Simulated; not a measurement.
Relaxed candidate structures of W:

**A**
```xyz
8
Lattice="5.0553 0.0000 0.0000 0.0000 5.0553 0.0000 0.0000 0.0000 5.0553" Properties=species:S:1:pos:R:3 pbc="T T T"
W      3.7915     2.5276     0.0000
W      1.2638     2.5276     0.0000
W      2.5276     0.0000     3.7915
W      2.5276     0.0000     1.2638
W      0.0000     3.7915     2.5276
W      0.0000     1.2638     2.5276
W      2.5276     2.5276     2.5276
W      0.0000     0.0000     0.0000
```

**B**
```cif
data_W4
_chemical_formula_sum 'W4'
_space_group_name_H-M_alt 'P 1'
_space_group_IT_number 1
_cell_length_a 5.35674
_cell_length_b 5.35674
_cell_length_c 2.65470
_cell_angle_alpha 90.000
_cell_angle_beta 90.000
_cell_angle_gamma 120.000
loop_
_space_group_symop_operation_xyz
  'x, y, z'
loop_
_atom_site_label
_atom_site_type_symbol
_atom_site_fract_x
_atom_site_fract_y
_atom_site_fract_z
_atom_site_occupancy
W1 W 0.50000 0.00000 0.00000 1
W2 W 0.00000 0.50000 0.00000 1
W3 W 0.50000 0.50000 0.00000 1
W4 W 0.00000 0.00000 0.50000 1
```

**C**
```
CELL_PARAMETERS angstrom
      4.67223     0.00000     0.00000
     -2.33612     4.04627     0.00000
      0.00000     0.00000     2.58670
ATOMIC_POSITIONS crystal
  W  0.00000 0.00000 0.00000
  W  0.33333 0.66667 0.50000
  W  0.66667 0.33333 0.50000
```

**D**
```xyz
4
Lattice="2.7652 0.0000 0.0000 -1.3826 2.3948 0.0000 0.0000 0.0000 9.8288" Properties=species:S:1:pos:R:3 pbc="T T T"
W      0.0000     0.0000     0.0000
W      0.0000     0.0000     4.9144
W      0.0000     1.5965     2.4572
W      1.3826     0.7983     7.3716
```

Q: Rank these by energy per atom (lowest first), as r2SCAN (plane waves to 500 eV, PAW, scalar-relativistic) gives it.

A: A (reference), D (+0.44 eV/atom), B (+0.47 eV/atom), C (+0.50 eV/atom)

The lowest structure calculated, Im-3m, cI2, bcc (W type), is not among these; it lies 0.11 eV/atom below the lowest of them. Probably no minimum, since a slightly shaken restart fell lower: P6/mmm, hP3 (by 0.61 eV/atom, to Im-3m); P6₃/mmc, hP4, AFLOW prototype A_hP4_194_ac (A3', as in La) (by 0.55 eV/atom, to Im-3m). Each run could gain symmetry but not lose that of its start, so entries can be saddle points. A has the A15 structure of β-tungsten, a known metastable phase, and bcc is tungsten's ordinary phase. B, C and D are hypothetical cells, placed on structure types or drawn at random. Static energies at zero pressure. No spin polarisation in the result.
